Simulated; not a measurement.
Relaxed-ion elastic tensor of ReB$_{2}$ in space group P6/mmm (No. 191; Re on 1a, B on 2d) in GPa (Voigt order), the unnamed program at the PBEsol level (PAW); density 13.43 g/cm³, 8.57 Å³ per atom.

```
 653   224   190   0.0   0.0   0.0
 224   653   190   0.0   0.0   0.0
 190   190   567   0.0   0.0   0.0
 0.0   0.0   0.0  17.2   0.0   0.0
 0.0   0.0   0.0   0.0  17.2   0.0
 0.0   0.0   0.0   0.0   0.0   214
```

Is the crystal mechanically stable?

Yes: the smallest eigenvalue of C is 17.2 GPa.

Work out the Voigt and Reuss bounds. Is their mean of use?

K_V = 342, K_R = 340; G_V = 134, G_R = 38.3 GPa. The bounds lie so far apart that a Hill average or a Debye temperature from it would say little.

The cell is a constructed one: a structure type filled with these elements; neither database checked (COD, Materials Project) lists it. COD files the formula under space group No. 194, so this cell is another polymorph or a model. Whether it is the stable phase at ambient conditions was not checked. The cell was relaxed with PBEsol under the symmetry of its start. At this level the phase is dynamically unstable (imaginary phonons). No spin polarisation was allowed. As this level gives no gap, shear constants depend on the k-mesh and smearing (Fermi–Dirac, 0.1 eV here). On the denser mesh and wider smearing of the elastic run this cell carries a stress of 0.7 GPa. Spin–orbit coupling is left out wherever it is not named.

Potentials: the earlier of the program's two PAW sets. The files were generated under PBE; for other functionals the program regenerates the frozen cores, and for LDA and PBEsol the local potential too.
